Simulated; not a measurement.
**Polymorphs of Zr2CuSi2**

The calculation used DFT PBE, scalar-relativistic, plane waves, PAW. Settings: cutoff 420 eV, Γ-centred meshes spaced at most about 0.3 Å⁻¹, and about 0.25 Å⁻¹ or finer for metals (2π included), Gaussian smearing. No spin polarisation.

The zero of energy is the elements' standard structures at the same level; no fitted shifts are applied.

These are static total energies at zero pressure. Larger cells and other orderings weren't all tried, so the list isn't exhaustive. For metals, differences of a few meV/atom aren't resolved.

Invented guesses were relaxed alike, and ends that match in structure were merged. ΔE counts from the first row. Coordination counts Si atoms around Cu and Zr (those within 1.25 times the shortest such distance or 1.15 times the sum of covalent radii, 1.27 where that leaves under three; a plus sign parts nearer from farther groups; the shortest distance is added where it exceeds 1.18 times the sum of covalent radii). The ends were matched against large subsets of the Crystallography Open Database and the Materials Project, so a missing match doesn't prove that a structure is unreported.

```
#            reached from        type and space group  atoms  Å³/atom             coordination  ΔE (meV/atom)  gap on mesh (eV)  in databases
1   GdAl2Si2 type (P-3m1)             P-3m1 (No. 164)      5     19.5    Zr 5, Cu 6 from 3.0 Å              0              0.00      no match
2    Gd2CCl2 type (P-3m1)             P-3m1 (No. 164)      5     18.7  Zr 4, Cu 6+6 from 4.1 Å             52              0.00      no match
3  CeMg2Si2 type (P4/mmm)            P4/mmm (No. 123)      5     20.3    Zr 4, Cu 8 from 3.2 Å            466              0.00      no match
4  TbCo2Si2 type (I4/mmm)  ThCr2Si2, I4/mmm (No. 139)      5     20.9  Zr 4, Cu 8+2 from 3.3 Å            467              0.00      no match
```

The lowest: Space group P-3m1 (No. 164), trigonal, a = 4.594 Å, c = 5.329 Å. Around Zr lie 5 Si at 2.65–2.67 Å and 3 Cu at 2.97 Å; around Si lie 5 Zr at 2.65–2.67 Å and 3 Cu at 2.97 Å; Cu is surrounded by 6 Si at 2.97 Å and 6 Zr at 2.97 Å. Its energy over the elements is −0.29 eV/atom. Whether it is stable depends on the other phases of the system, which aren't compared here. An observed structure of this formula, if there is one, may be missing.

```
Zr Si Cu
1.0
     4.59369    0.00000    0.00000
    -2.29685    3.97825    0.00000
     0.00000    0.00000    5.32875
Zr Si Cu
2 2 1
Direct
  0.33333 0.66667 0.74791
  0.66667 0.33333 0.25209
  0.33333 0.66667 0.24901
  0.66667 0.33333 0.75099
  0.00000 0.00000 0.00000
```

The second: Space group P-3m1 (No. 164), trigonal, a = 3.624 Å, c = 8.208 Å. Zr has 3 Cu at 2.72 Å and 4 Si at 2.77–2.91 Å; around Si lie 3 Si at 2.36 Å and 4 Zr at 2.77–2.91 Å; Cu has 6 Zr at 2.72 Å. Counting Si atoms around Cu and Zr, the first has Zr 5, Cu 6 from 3.0 Å and the second has Zr 4, Cu 6+6 from 4.1 Å. The second holds Si–Si nets (shortest 2.36 Å); in the first the shortest Si–Si distance is 3.75 Å. Cells relaxed within their symmetry can be saddle points. Some types were kept out of the candidates beforehand, so the set may lack a known form.
